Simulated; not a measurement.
**97Mo nuclear quadrupole resonance in Si2Mo at a changed volume**

Cell: an entry of the Crystallography Open Database (COD), relaxed with PBE at fixed cell and then changed (volume scaled by 0.98, ions relaxed).

```cif
data_structure
_symmetry_space_group_name_H-M 'P 1'
_symmetry_Int_Tables_number 1
_cell_length_a 4.5048
_cell_length_b 4.5048
_cell_length_c 4.5048
_cell_angle_alpha 138.684
_cell_angle_beta 138.684
_cell_angle_gamma 59.857
_cell_volume 39.44
loop_
_atom_site_label
_atom_site_type_symbol
_atom_site_fract_x
_atom_site_fract_y
_atom_site_fract_z
_atom_site_occupancy
Si1 Si 0.33470 0.33470 0.00000 1
Si2 Si 0.66530 0.66530 0.00000 1
Mo3 Mo 0.00000 0.00000 0.00000 1
```

Sites (sets of like atoms) are named by element and the number of their first atom in this list.

All values are calculated (DFT, PBE, plane waves and PAW, scalar-relativistic, 420 eV cutoff, Γ-centred 20×20×20 k-points, Fermi–Dirac smearing 0.05 eV), not measured.

97Mo: I = 5/2, Q = 255.0 mb (year-2017 value). Static lattice, zero field.

Question: The simulated lines lie at 5.63, 11.3 MHz. What are |C_Q|, η and |V_zz| at Mo?

Answer: For I = 5/2 and η = 0 the lines are 3|C_Q|/20 and twice that; η pulls their ratio below 2. Here |C_Q| = 37.5 MHz, η = 0.00 and |V_zz| = 6.09 × 10²¹ V/m². The calculation gives V_zz negative; the lines don't show the sign. The site has 10 Si at 2.59–2.61 Å.

An axis of threefold or higher order runs through Mo, so V_zz lies along it and η is zero.

With no gap above 0.1 eV, as in a metal, the gradients can converge slowly in k. Without spin–orbit coupling (the program notes it for Mo) the gradients can shift by some per cent, and by up to a factor of two, as the program warns. At this changed cell the PBE pressure is 7 GPa.

The run behind this (3 atoms in its input) took 49 s on one thread of Arm Neoverse V1, with a peak memory of 0.68 GiB. The command was `dft run input.yaml --threads 1 --pin off --max-ram 3072MiB --backend cpu --events-out ev --progress --plain --runs-dir out`. The host was shared, so the time is rough. The program was a development build.
